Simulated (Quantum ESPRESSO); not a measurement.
Al$_{3}$GaN$_{4}$, space group P-43m (No. 215):

```
Al3GaN4
1.0
    4.40144     0.00000     0.00000
    0.00000     4.40144     0.00000
    0.00000     0.00000     4.40144
Al Ga N
3 1 4
Direct
  0.50000   0.50000   0.00000
  0.00000   0.50000   0.50000
  0.50000   0.00000   0.50000
  0.00000   0.00000   0.00000
  0.74416   0.74416   0.25584
  0.74416   0.25584   0.74416
  0.25584   0.25584   0.25584
  0.25584   0.74416   0.74416
```
The geometry is a computed Materials Project entry, not a measured one. It is Al3GaN4 in P-43m; whether this form has been observed was not checked. Stability against distortions was not tested.

| site | Wyckoff letter | site symmetry |
|---|---|---|
| Al | c | -42m |
| Ga | a | -43m |
| N | e | 3m |

Cores are frozen. Against all-electron runs on small test molecules, this scheme's |Vzz| missed by −7 % on Al, under 1 % on N.

Q: Where does symmetry force the field gradient to vanish or to be axial, and what does PBE PAW (JTH datasets; density from pw.x of a modified build of Quantum ESPRESSO, gradients reconstructed from it by a script) give?

A: 
```json
[
 {"site": "Al", "by symmetry": "axial, η = 0 (an axis of order 3 or more)", "Vzz (a.u.)": "-0.041", "η_Q": "0.00"},
 {"site": "Ga", "by symmetry": "vanishes (cubic site)", "Vzz (a.u.)": "0", "η_Q": "–"},
 {"site": "N", "by symmetry": "axial, η = 0 (an axis of order 3 or more)", "Vzz (a.u.)": "0.198", "η_Q": "0.00"}
]
```
